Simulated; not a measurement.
Property card for two-dimensional HfAs$_{4}$Ge$_{2}$

HfAs₄Ge₂:
```xyz
7
Lattice="3.8705 0.0000 0.0000 -1.9352 3.3519 0.0000 0.0000 0.0000 46.0000" Properties=species:S:1:pos:R:3 pbc="T T F"
As     0.0000     2.2346    17.9589
Ge     1.9352     1.1173    19.0650
As     1.9352     1.1173    21.4923
Hf     0.0000     0.0000    23.0000
As     0.0000     2.2346    24.5077
Ge     0.0000     2.2346    26.9350
As     1.9352     1.1173    28.0411
```
The layer is periodic in x and y and isolated along z.

Method: PBE in a plane-wave PAW code. Lattice and atoms are relaxed at this level; other levels are named.

### Structure

```yaml
In-plane lattice: a = 3.870 Å
distance_between_the_outermost_nuclei: 10.08 Å
```

### Electronic structure

```yaml
electronic_character: metallic
work_function: 4.52 eV
Gap with spin–orbit coupling: none
```

Space group P-3m1 (MA2Z4 (octahedral core, outer Z over the far inner Z)-type). The layer was typed in or built on a layer type; whether it exists free-standing was not checked. The PBE relaxation kept the symmetry of its start; whether a distortion lowers the energy is not shown. The run is not spin-polarised. Scalar-relativistic: spin–orbit coupling is off unless named, which matters more the heavier the elements.

Potentials: the later of the program's two PAW sets.
